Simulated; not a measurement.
Cd2SnO4:
```xyz
14
Lattice="5.5706 0.0000 0.0000 0.0000 9.9299 0.0000 0.0000 0.0000 3.1993" Properties=species:S:1:pos:R:3 pbc="T T T"
Cd     0.3363     3.2131     1.5997
Cd     5.2343     6.7168     1.5997
Cd     3.1216     1.7518     1.5997
Cd     2.4490     8.1781     1.5997
Sn     0.0000     0.0000     0.0000
Sn     2.7853     4.9650     0.0000
O      0.7517     8.0113     0.0000
O      4.8189     1.9186     0.0000
O      3.5370     6.8836     0.0000
O      2.0336     3.0463     0.0000
O      1.4648     5.3535     1.5997
O      4.1058     4.5764     1.5997
O      4.2501     9.5414     1.5997
O      1.3205     0.3885     1.5997
```

Relaxed with PBEsol. Special points in fractions of this cell's reciprocal vectors: Γ (0.000, 0.000, 0.000); X (0.500, 0.000, 0.000); S (0.500, 0.500, 0.000); Y (0.000, 0.500, 0.000); Z (0.000, 0.000, 0.500); U (0.500, 0.000, 0.500); R (0.500, 0.500, 0.500); T (0.000, 0.500, 0.500).

Task: List the band energies nearest the valence-band maximum at these points for the unnamed program at the PBEsol level (PAW).

Result: In eV from the valence-band maximum; about four levels below and three above (degenerate sets whole), none deeper than 8.9 eV; points with the same levels are listed once.

```json
[
 {"k": "Γ", "below": "-0.71 -0.19 -0.04 -0.02", "above": "0.48 3.73 3.85"},
 {"k": "X", "below": "-0.58 -0.58 -0.46 -0.46", "above": "3.26 3.26 4.60 4.60"},
 {"k": "S", "below": "-0.59 -0.59 -0.45 -0.45", "above": "3.62 3.62 4.05 4.05"},
 {"k": "Y", "below": "-0.41 -0.41 -0.03 -0.03", "above": "1.94 1.94 5.02 5.02"},
 {"k": "Z", "below": "-0.46 -0.29 -0.01 0.00", "above": "5.17 5.40 5.53"},
 {"k": "U", "below": "-0.48 -0.48 -0.32 -0.32", "above": "5.50 5.50 5.77 5.77"},
 {"k": "R", "below": "-0.49 -0.49 -0.34 -0.34", "above": "5.54 5.54 5.93 5.93"},
 {"k": "T", "below": "-0.31 -0.31 0.00 0.00", "above": "5.40 5.40 5.58 5.58"}
]
```

Space group Pbam. The first step of the workflow began from a Materials Project structure, measured or hypothetical; the Crystallography Open Database files this formula in space group No. 55, but the cells were not matched. Whether it is the stable phase at ambient conditions was not checked. The cell was relaxed with PBEsol under the symmetry of its start; its stability against distortions is not shown here. Spin–orbit coupling is left out wherever it is not named.

Potentials: the later of the program's two PAW sets.
